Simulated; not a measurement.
## ZrO2: a vibration from a frozen displacement

All numbers below come from DFT LDA, scalar-relativistic, plane waves, PAW. The runs took a 420 eV cutoff, a Γ-centred 6×6×8 mesh and Gaussian smearing (0.05 eV). No spin polarisation. Energies are free energies at this smearing, counted from the undisturbed cell; pressure is positive in compression.

Zero of the scan (relaxed at this level; this rutile-type form isn't the usual structure):

```xyz
6
Lattice="4.8130 0.0000 0.0000 0.0000 4.8130 0.0000 0.0000 0.0000 3.2219" Properties=species:S:1:pos:R:3 pbc="T T T"
Zr    0.0000    0.0000    0.0000
Zr    2.4065    2.4065    1.6109
O     3.3422    1.4709    0.0000
O     0.9356    0.9356    1.6109
O     3.8774    3.8774    1.6109
O     1.4709    3.3422    0.0000
```

Atom 1 (Zr) is moved by x along the Cartesian unit vector (0.000, 1.000, 0.000); the cell and all other atoms stay fixed. The cell's volume is 74.64 Å³; the moved atoms weigh 91.224 u together and the others 155.220 u. Some rows repeat others by symmetry and weren't run.

| x (Å) | ΔE (meV/cell) | total force on the moved atoms along the move (eV/Å) | pressure (GPa) |
| --- | --- | --- | --- |
| -0.1000 | 92.06 | 1.8408 | 0.4559 |
| -0.0875 | 70.49 | 1.6109 | 0.3472 |
| -0.0750 | 51.79 | 1.3809 | 0.2530 |
| -0.0625 | 35.97 | 1.1508 | 0.1732 |
| -0.0500 | 23.02 | 0.9207 | 0.1079 |
| -0.0375 | 12.95 | 0.6906 | 0.0571 |
| -0.0250 | 5.76 | 0.4604 | 0.0208 |
| -0.0125 | 1.44 | 0.2302 | -0.0011 |
| 0.0000 | 0.00 | 0.0000 | -0.0086 |
| 0.0125 | 1.44 | -0.2302 | -0.0011 |
| 0.0250 | 5.76 | -0.4604 | 0.0208 |
| 0.0375 | 12.95 | -0.6906 | 0.0571 |
| 0.0500 | 23.02 | -0.9207 | 0.1079 |
| 0.0625 | 35.97 | -1.1508 | 0.1732 |
| 0.0750 | 51.79 | -1.3809 | 0.2530 |
| 0.0875 | 70.49 | -1.6109 | 0.3472 |
| 0.1000 | 92.06 | -1.8408 | 0.4559 |

Task: What frequency belongs to this motion?

Result: The force constant is k = −dF/dx = 18.416 eV/Å², from the parabola through x = -0.0125, 0 and 0.0125. In every cell the moved atoms swing against the rest, so the mass is μ = m₁m₂/(m₁ + m₂) = 57.456 u, and ν̃ = 521.5 cm⁻¹ × √(|k|/μ) = 295 cm⁻¹. The pattern needn't be a normal mode: ν̃² is then a weighted mean of the squared nonzero frequencies at the zone centre of this cell, taken without macroscopic field, so it lies between the lowest and the highest of them.

Task: How far does the harmonic law reach?

Result: At x = -0.100 Å, kx²/2 = 92.08 meV against the computed 92.06 meV (-0.0 %): the well is still close to harmonic there.

Task: The pressure changes with x². What does that say about the frequency under compression?

Result: With E = k(V)x²/2, k ∝ V^(−2γ) and x scaling with the cell as V^(1/3), P − P0 = −∂E/∂V = (2γ − 2/3) ΔE/V. At x = 0.0250 Å, V(P − P0) = 74.64 × 0.02940 / 160.2 eV = 13.70 meV and ΔE = 5.76 meV, so γ = 1/3 + V(P − P0)/(2ΔE) = 1.52. This is the Grüneisen parameter of the motion under uniform scaling of the cell: shrinking the cell evenly by 1 % in volume raises the frequency by about 1.52 %.

Run times: 9 of the runs behind this (LDA single point; inputs of 6 atoms) took 11 to 39 s of wall time each (median 30 s), on 1 to 2 threads of AMD EPYC (Zen 3) or Intel Xeon at 2.5 GHz (Skylake/Cascade Lake). Launch command of the longest: `dft run input.yaml --threads 1 --pin off --max-ram 2560MiB --backend cpu --events-out ev --progress --plain --runs-dir out`. The hosts were shared with other jobs. The program was a development build.
